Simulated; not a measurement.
A starting guess for Zn4Te3S:

```yaml
crystal:
  lattice:
    - [4.19332, 0.00000, 0.00000]
    - [0.00000, 4.19332, 0.00000]
    - [0.00000, 0.00000, 11.86050]
  atoms:
    - { symbol: Zn, position: [0.00000, 0.00000, 0.00000] }
    - { symbol: S, position: [0.50000, 0.00000, 0.10412] }
    - { symbol: Zn, position: [0.50000, 0.50000, 0.22217] }
    - { symbol: Te, position: [0.00000, 0.50000, 0.35413] }
    - { symbol: Zn, position: [0.00000, 0.00000, 0.48608] }
    - { symbol: Te, position: [0.50000, 0.00000, 0.61804] }
    - { symbol: Zn, position: [0.50000, 0.50000, 0.75000] }
    - { symbol: Te, position: [0.00000, 0.50000, 0.88196] }
```

**Question.** What pressure and largest force component does the unnamed program at the PBE level (PAW) find here?

**Answer.** 2.2 GPa and 0.91 eV/Å.

**Question.** Cell and atoms are relaxed under the start's symmetry. What changes?

**Answer.** The volume grows by 3.5 % and the energy changes by -23 meV/atom; space group P-4m2 (from Pmm2). Structure at the end of this first relaxation, on a coarse k-mesh:
```yaml
crystal:
  lattice:
    - [4.25439, 0.00000, 0.00000]
    - [0.00000, 4.25411, 0.00000]
    - [0.00000, 0.00000, 11.92351]
  atoms:
    - { symbol: Zn, position: [0.00000, 0.00000, 0.01232] }
    - { symbol: S, position: [0.50000, 0.00000, 0.11457] }
    - { symbol: Zn, position: [0.50000, 0.50000, 0.21682] }
    - { symbol: Te, position: [0.00000, 0.50000, 0.34916] }
    - { symbol: Zn, position: [0.00000, 0.00000, 0.48146] }
    - { symbol: Te, position: [0.50000, 0.00000, 0.61455] }
    - { symbol: Zn, position: [0.50000, 0.50000, 0.74767] }
    - { symbol: Te, position: [0.00000, 0.50000, 0.87996] }
```

The start of the workflow was typed in or built on a structure type; neither database checked (COD, Materials Project) lists it. Whether it is the stable phase at ambient conditions was not checked. Symmetry was held in the PBE relaxation; whether a distortion lowers the energy is not shown. Spin–orbit coupling is left out wherever it is not named.

Potentials: the earlier of the program's two PAW sets.
